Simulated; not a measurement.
NiO: collinear spin orders tried at one geometry (relaxed with r²SCAN), each a single point on a coarse k-mesh and not all checked for lower states; spin gives the starting moment in μB.

A:
```yaml
crystal:
  lattice:
    - [2.96165, 0.00000, 0.00000]
    - [0.00000, 2.96165, 0.00000]
    - [0.00000, 0.00000, 4.18841]
  atoms:
    - { symbol: Ni, position: [0.00000, 0.00000, 0.50000], spin: 1.6 }
    - { symbol: O, position: [0.00000, 0.00000, 0.00000], spin: 0.4 }
    - { symbol: Ni, position: [0.50000, 0.50000, 0.00000], spin: -1.6 }
    - { symbol: O, position: [0.50000, 0.50000, 0.50000], spin: -0.4 }
```

B:
```yaml
crystal:
  lattice:
    - [0.00000, 2.09421, 2.09421]
    - [2.09421, 0.00000, 2.09421]
    - [2.09421, 2.09421, 0.00000]
  atoms:
    - { symbol: Ni, position: [0.50000, 0.50000, 0.50000], spin: 1.6 }
    - { symbol: O, position: [0.00000, 0.00000, 0.00000], spin: 0.4 }
```

C:
```yaml
crystal:
  lattice:
    - [1.48083, 0.85496, 4.83636]
    - [-1.48083, 0.85496, 4.83636]
    - [0.00000, -1.70991, 4.83636]
  atoms:
    - { symbol: Ni, position: [0.75000, 0.75000, 0.75000], spin: 1.6 }
    - { symbol: O, position: [0.00000, 0.00000, 0.00000], spin: 0.4 }
    - { symbol: Ni, position: [0.25000, 0.25000, 0.25000], spin: -1.6 }
    - { symbol: O, position: [0.50000, 0.50000, 0.50000], spin: -0.4 }
```

### Question
Rank these by energy (lowest first), as the unnamed program at the r²SCAN level (PAW) gives it.

### Answer
C (0 meV/atom), B (82 meV/atom), A (96 meV/atom)

Largest site moments (Löwdin): A 1.67, B 1.65, C 1.55 μB.

All three cells hold the same cubic rock-salt structure (space group Fm-3m, spins left aside), not relaxed anew for each spin order. The runs shown start from the moments given; the last run of the workflow is antiferromagnetic, chosen from 3 collinear starts compared on coarse meshes (ties went to the first, and starts can fall back to one state), not a proven ground state. Textbook magnetic order: antiferromagnetic. No Hubbard U is applied.

Potentials: the later of the program's two PAW sets.
